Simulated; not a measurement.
## HfO2: ideal shear of a crystal plane

Theory: DFT LDA, scalar-relativistic, plane waves, PAW. The runs took a 420 eV cutoff, a Γ-centred 5×7×3 mesh and Gaussian smearing (0.05 eV). Spin–orbit coupling is left out, which can shift energies with elements as heavy as these. No spin polarisation. Energies are free energies at this smearing, counted from the undisturbed cell; pressure is positive in compression.

The starting cell (relaxed at this level; this rutile-type form isn't the usual structure):

```
Hf O
1.0
     0.00000   -4.78890    0.00000
     0.00000    0.00000   -3.18582
     9.57780    0.00000    0.00000
Hf O
4 8
Direct
  0.00000 0.00000 0.20120
  0.00000 0.00000 0.70120
  0.50000 0.50000 0.95120
  0.50000 0.50000 0.45120
  0.19511 0.50000 0.79875
  0.19511 0.50000 0.29875
  0.69511 0.00000 0.85365
  0.69511 0.00000 0.35365
  0.30489 0.00000 0.04875
  0.30489 0.00000 0.54875
  0.80489 0.50000 0.10365
  0.80489 0.50000 0.60365
```

The cut lies on the cell's a–b face, a (1 0 0) plane (indices in the standard cell, whose axes needn't be the Cartesian ones shown) of area 15.26 Å², between layers 0.93 Å apart. Vector c is tilted by f times 0·a + 1·b (length 3.186 Å) with the atoms' Cartesian places fixed: one unrelaxed fault a cell. The traction is dγ/du, the slope of γ against the slip u in Å. Some rows repeat others by symmetry and weren't run.

| f | γ (mJ/m²) | traction (GPa) |
| --- | --- | --- |
| 0.0000 | 0 | 0.0 |
| 0.1000 | 572 | 38.8 |
| 0.2000 | 2748 | 101.2 |
| 0.3000 | 7015 | 161.8 |
| 0.4000 | 12232 | 144.4 |
| 0.5000 | 14780 | 0.0 |
| 0.6000 | 12232 | -144.4 |
| 0.7000 | 7015 | -161.8 |
| 0.8000 | 2748 | -101.2 |
| 0.9000 | 572 | -38.8 |

Question: Read off the first barrier and the stress needed to climb it, and compare with Frenkel's sinusoid.

Answer: The first sampled maximum lies at f = 0.500, a slip of 1.59 Å, with γ ≈ 14780 mJ/m², which stands in for the unstable fault energy γ_us, and the steepest sampled slope before it is 161.8 GPa. A sinusoid γ = γ_us sin²(πu/λ) with its maximum there has λ = 3.19 Å and a largest slope πγ_us/λ = 145.7 GPa (1 mJ/m² per Å = 0.01 GPa). The stand-in is too high: the stress and forces give a traction of 529.9 GPa across the line at this point, so it is no saddle, and slip that bends off the line crosses lower.

Question: Is there a metastable fault on this line?

Answer: Apart from points where γ returns to about zero, no local minimum shows among the samples, so at this sampling the line offers no fault for a dislocation to split on; a fault can still lie off the line.

The cut is rigid; relaxing the faces lowers these energies and usually the stresses.

Cost: 6 runs of about 12 core-minutes in all, on Arm Neoverse V1 (shared hosts).